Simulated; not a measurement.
MoCl5:
```cif
data_Cl10Mo2
_chemical_formula_sum 'Mo2 Cl10'
_space_group_name_H-M_alt 'P 1'
_space_group_IT_number 1
_cell_length_a 6.19714
_cell_length_b 9.31131
_cell_length_c 6.66782
_cell_angle_alpha 66.313
_cell_angle_beta 63.337
_cell_angle_gamma 71.467
loop_
_space_group_symop_operation_xyz
  'x, y, z'
loop_
_atom_site_label
_atom_site_type_symbol
_atom_site_fract_x
_atom_site_fract_y
_atom_site_fract_z
_atom_site_occupancy
Mo1 Mo 0.89976 0.71801 0.99437 1
Mo2 Mo 0.10024 0.28199 0.00563 1
Cl1 Cl 0.76216 0.45603 0.22991 1
Cl2 Cl 0.23784 0.54397 0.77009 1
Cl3 Cl 0.87870 0.35061 0.77777 1
Cl4 Cl 0.12130 0.64939 0.22223 1
Cl5 Cl 0.57015 0.83929 0.23181 1
Cl6 Cl 0.42985 0.16071 0.76819 1
Cl7 Cl 0.92332 0.06783 0.25507 1
Cl8 Cl 0.07668 0.93217 0.74493 1
Cl9 Cl 0.70195 0.73937 0.76515 1
Cl10 Cl 0.29805 0.26063 0.23485 1
```
The run started spin-polarised and ended ferromagnetic, with 2.0 μB per cell.

Relaxed with PBEsol.

Task: Which orbitals make up the states near the Fermi level in PBEsol in a plane-wave PAW code?

Result: Within 0.5 eV of the Fermi level: Mo 4d 59 %, Cl 3p 39 %. Projections are on Löwdin-orthogonalised atomic valence shells; empty p or d shells of many metals are not among them.

Task: Tabulate the density of states.

Result: States/eV per cell of 12 atoms, in 0.25 eV bins, energy from the Fermi level.

```csv
E (eV),total,Cl 3p,Mo 4d,Cl 3s
-7.85,0.00,0.00,0.00,0.00
-7.60,0.00,0.00,0.00,0.00
-7.35,0.00,0.00,0.00,0.00
-7.10,0.00,0.00,0.00,0.00
-6.85,0.00,0.00,0.00,0.00
-6.60,0.00,0.00,0.00,0.00
-6.35,0.00,0.00,0.00,0.00
-6.10,0.00,0.00,0.00,0.00
-5.85,0.00,0.00,0.00,0.00
-5.60,8.12,5.58,2.04,0.20
-5.35,19.21,13.26,4.85,0.56
-5.10,18.92,12.92,4.88,0.66
-4.85,13.27,9.02,3.66,0.39
-4.60,12.07,8.67,2.96,0.21
-4.35,13.62,10.55,2.63,0.18
-4.10,14.12,11.30,2.40,0.16
-3.85,12.30,10.43,1.53,0.12
-3.60,8.48,7.32,0.93,0.08
-3.35,12.40,11.38,0.73,0.07
-3.10,11.24,10.28,0.76,0.04
-2.85,13.36,12.86,0.33,0.05
-2.60,13.84,13.45,0.25,0.03
-2.35,18.63,18.20,0.26,0.04
-2.10,18.39,17.96,0.30,0.02
-1.85,24.65,24.28,0.24,0.01
-1.60,7.38,7.30,0.05,0.00
-1.35,0.00,0.00,0.00,0.00
-1.10,0.00,0.00,0.00,0.00
-0.85,0.00,0.00,0.00,0.00
-0.60,0.00,0.00,0.00,0.00
-0.35,0.24,0.08,0.15,0.00
-0.10,8.56,3.18,5.17,0.01
0.15,9.53,3.95,5.36,0.01
0.40,12.28,4.62,7.38,0.02
0.65,12.59,4.26,8.03,0.02
0.90,4.81,1.78,2.93,0.01
1.15,0.00,0.00,0.00,0.00
1.40,0.00,0.00,0.00,0.00
1.65,0.00,0.00,0.00,0.00
1.90,0.00,0.00,0.00,0.00
2.15,0.00,0.00,0.00,0.00
2.40,4.00,1.41,2.08,0.25
2.65,4.00,1.32,2.16,0.25
2.90,5.05,2.08,2.52,0.20
3.15,11.62,4.68,5.74,0.53
3.40,6.89,2.68,3.41,0.35
3.65,0.44,0.18,0.22,0.02
3.90,0.00,0.00,0.00,0.00
4.15,0.00,0.00,0.00,0.00
4.40,0.00,0.00,0.00,0.00
4.65,0.00,0.00,0.00,0.00
```

Space group P-1. The workflow started from a Materials Project entry (that database holds measured and hypothetical structures alike); the Crystallography Open Database files this formula in space group No. 2, but the cells were not matched. Whether it is the stable phase at ambient conditions was not checked. The PBEsol relaxation kept the symmetry of its start; its stability against distortions is not shown here. Magnetic state: ferromagnetic, chosen from 2 collinear starts compared on coarse meshes (ties went to the first, and starts can fall back to one state), not a proven ground state. No Hubbard U is applied. A crystal of weakly bound molecules computed without a dispersion correction: the cell and the soft elastic constants depend strongly on that. Spin–orbit coupling is left out wherever it is not named.

Potentials: the later of the program's two PAW sets.
